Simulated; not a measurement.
With plane-wave PAW HSE06, GaN in the hexagonal phase (P6_3mc; Ga on 2a, Ga on 2b, N on 2a, N on 2b) relaxes to a = 3.183 Å, c = 10.370 Å. Ga on 2a has 4 nearest neighbours from 1.95 Å (tetrahedral); Ga on 2b has 4 nearest neighbours from 1.95 Å (tetrahedral); N on 2a has 4 nearest neighbours from 1.95 Å (tetrahedral); N on 2b has 4 nearest neighbours from 1.95 Å (tetrahedral).

The Kohn–Sham gap is 3.10 eV (direct). The valence maximum lies at Γ and the conduction minimum at Γ.

The bulk modulus is 198 GPa. Bader charges are Ga +1.66 to +1.67, N -1.66 e.

The cell is a constructed one: a structure type filled with these elements. Its sites differ from those of the usual phase in this space group: another stacking or structure type. The HSE06 relaxation kept the symmetry of its start; whether a distortion lowers the energy is not shown. The hybrid was solved on a coarse mesh, the path and, where they were found, the r²SCAN edge points; its band edges are the extreme levels among these. Spin–orbit coupling is left out wherever it is not named.

Potentials: the later of the program's two PAW sets.
